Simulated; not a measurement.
Here is the system:

TaC:
```
CELL_PARAMETERS angstrom
      0.00000     2.39531     2.39531
      2.39531     0.00000     2.39531
      2.39531     2.39531     0.00000
ATOMIC_POSITIONS crystal
  Ta 0.00000 0.00000 0.00000
  C  0.25000 0.25000 0.25000
```

This is the PBEsol-relaxed structure.

All from PBEsol (plane waves, PAW), unless another level is named. Give the formation energy from the elements (no fitted shifts).

-5.7 kJ/mol of atoms.

Give the density of states at the Fermi level.

0.36 states/eV per atom (mean over ±0.08 eV).

Predict the gap with spin–orbit coupling.

none (metallic).

Space group F-43m (zinc blende). The start of the workflow was typed in or built on a structure type; neither database checked (COD, Materials Project) lists it. It is not the phase usual at ambient conditions (space group No. 225). The PBEsol relaxation kept the symmetry of its start; of distortions, only those at the zone centre were tested. No spin polarisation was allowed. The references are the lowest solids computed at this level, not always the standard phases. Scalar-relativistic: spin–orbit coupling is off unless named, which matters more the heavier the elements.

Potentials: the earlier of the program's two PAW sets. The files were generated under PBE; for other functionals the program regenerates the frozen cores, and for LDA and PBEsol the local potential too.
